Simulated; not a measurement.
**Question.** ZrGeS in space group P4/nmm (No. 129; Zr on 2c, Ge on 2a, S on 2c) is relaxed with r²SCAN in a plane-wave PAW code. What lattice parameters of the conventional cell result?

**Answer.** a = 3.640 Å, c = 8.064 Å.

**Question.** Give the free coordinates with the occupied sites.

**Answer.** In one choice of origin and axes:

| atom | site | symmetry | x | y | z |
|---|---|---|---|---|---|
| Zr | 2c | 4mm | 0.5000 | 0.0000 | 0.2747 |
| Ge | 2a | -4m2 | 0.0000 | 0.0000 | 0.0000 |
| S | 2c | 4mm | 0.0000 | 0.5000 | 0.3784 |

**Question.** Is it a metal or does it have a gap at this level?

**Answer.** No gap at this level.

The first step of the workflow began from a Materials Project structure, measured or hypothetical; the Crystallography Open Database files this formula in space group No. 129, but the cells were not matched. Its standing as an ambient phase is unchecked. The cell was relaxed with r²SCAN under the symmetry of its start; its stability against distortions is not shown here. The run is not spin-polarised. Spin–orbit coupling is left out wherever it is not named.

Potentials: the later of the program's two PAW sets.
